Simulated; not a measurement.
Na:
```
Na
1.0
    3.72281     0.00000     0.00000
   -1.86141     3.22405     0.00000
    0.00000     0.00000     6.17456
Na
2
Direct
  0.33333   0.66667   0.25000
  0.66667   0.33333   0.75000
```

Relaxed with PBE. Special points in fractions of this cell's reciprocal vectors: Γ (0.000, 0.000, 0.000); M (0.500, 0.000, 0.000); K (0.333, 0.333, 0.000); A (0.000, 0.000, 0.500); L (0.500, 0.000, 0.500); H (0.333, 0.333, 0.500).

List the band energies nearest the Fermi level at these points for DFT-PBE with PAW potentials.

In eV from the Fermi level; about four levels below and three above (degenerate sets whole), none deeper than 8.9 eV; … stands for higher levels left out; points with the same levels are listed once.

| k | below | above |
|---|---|---|
| Γ | -3.27 | 0.49 0.87 10.11 10.11 |
| M | – | 0.28 0.40 3.83 |
| K | – | 1.34 1.56 1.56 |
| A | -2.26 -2.26 | 5.36 5.36 … |
| L | – | 1.08 1.08 1.56 1.56 |
| H | – | 2.11 2.11 2.26 2.26 |

Space group P6_3/mmc (hcp (Mg type)). The workflow started from a Materials Project entry (that database holds measured and hypothetical structures alike); the Crystallography Open Database files this formula in space group No. 194, but the cells were not matched. It is not the phase usual at ambient conditions (space group No. 229). The PBE relaxation kept the symmetry of its start; its stability against distortions is not shown here.

Potentials: the earlier of the program's two PAW sets.
